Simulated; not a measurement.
A starting guess for SiGe:

```
CELL_PARAMETERS angstrom
      3.92055     0.00000     0.00000
      0.00000     3.92055     0.00000
      0.00000     0.00000    11.08900
ATOMIC_POSITIONS crystal
  Si 0.25000 0.00000 0.31634
  Si 0.25000 0.50000 0.43878
  Si 0.75000 0.50000 0.56122
  Si 0.75000 0.00000 0.68366
  Ge 0.25000 0.00000 0.80866
  Ge 0.25000 0.50000 0.93622
  Ge 0.75000 0.50000 0.06378
  Ge 0.75000 0.00000 0.19134
```

Q: What pressure and largest force component does plane-wave PAW r²SCAN find here?

A: 0.4 GPa and 0.26 eV/Å.

Q: Cell and atoms are relaxed under the start's symmetry. What changes?

A: The volume grows by 0.4 % and the energy changes by -2 meV/atom; space group Pmma. Structure at the end of this first relaxation, on a coarse k-mesh:
```
CELL_PARAMETERS angstrom
      3.92930     0.00000     0.00000
      0.00000     3.92691     0.00000
      0.00000     0.00000    11.09008
ATOMIC_POSITIONS crystal
  Si 0.25000 0.00000 0.31927
  Si 0.25000 0.50000 0.43961
  Si 0.75000 0.50000 0.56039
  Si 0.75000 0.00000 0.68073
  Ge 0.25000 0.00000 0.80535
  Ge 0.25000 0.50000 0.93534
  Ge 0.75000 0.50000 0.06466
  Ge 0.75000 0.00000 0.19465
```

The start of the workflow was typed in or built on a structure type; neither database checked (COD, Materials Project) lists it. Whether it is the stable phase at ambient conditions was not checked. The cell was relaxed with r²SCAN under the symmetry of its start; whether a distortion lowers the energy is not shown.

Potentials: the later of the program's two PAW sets.
